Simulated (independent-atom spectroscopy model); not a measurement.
X-ray reflectivity of TiN / BN / La₂O₃ / InP

Simulated: specular X-ray reflectivity by Parratt recursion with Névot-Croce roughness and Henke factors; no beam divergence or background; θ is the grazing angle of incidence, not 2θ. Photon energy 6930.3 eV; layers from the top.

| layer | density (g/cm³) | thickness (nm) | roughness of its top (nm) |
| --- | --- | --- | --- |
| TiN | 4.63 | 38.4 | 0.5 |
| BN | 1.89 | 7.22 | 0.8 |
| La₂O₃ | 5.79 | 7.73 | 0.97 |
| InP | 4.81 | substrate | 0.86 |

(θ (°), log₁₀ R): (0.070, -0.01), (0.090, -0.02), (0.110, -0.02), (0.130, -0.03), (0.150, -0.03), (0.170, -0.04), (0.190, -0.05), (0.210, -0.05), (0.230, -0.06), (0.250, -0.07), (0.270, -0.09), (0.290, -0.11), (0.310, -0.14), (0.330, -0.19), (0.350, -0.31), (0.370, -0.71), (0.390, -0.80), (0.410, -0.73), (0.430, -1.27), (0.450, -1.71), (0.470, -1.07), (0.490, -1.11), (0.510, -1.68), (0.530, -2.53), (0.550, -1.60), (0.570, -1.47), (0.590, -1.73), (0.610, -2.38), (0.630, -2.44), (0.650, -2.08), (0.670, -2.05), (0.690, -2.23), (0.710, -2.43), (0.730, -2.50), (0.750, -2.53), (0.770, -2.62), (0.790, -2.66), (0.810, -2.61), (0.830, -2.57), (0.850, -2.63), (0.870, -2.85), (0.890, -3.19), (0.910, -3.11), (0.930, -2.79), (0.950, -2.66), (0.970, -2.77), (0.990, -3.18), (1.010, -4.01), (1.030, -3.26), (1.050, -2.86), (1.070, -2.80), (1.090, -3.03), (1.110, -3.69), (1.130, -4.13), (1.150, -3.31), (1.170, -3.07), (1.190, -3.13), (1.210, -3.44), (1.230, -4.01), (1.250, -3.96)

The reflectivity stays below one half from 0.35° on. Away from its ends the grid shows 9 minima deeper than 0.02 in log₁₀ R, and log₁₀ R is -4.0 at 1.25°.
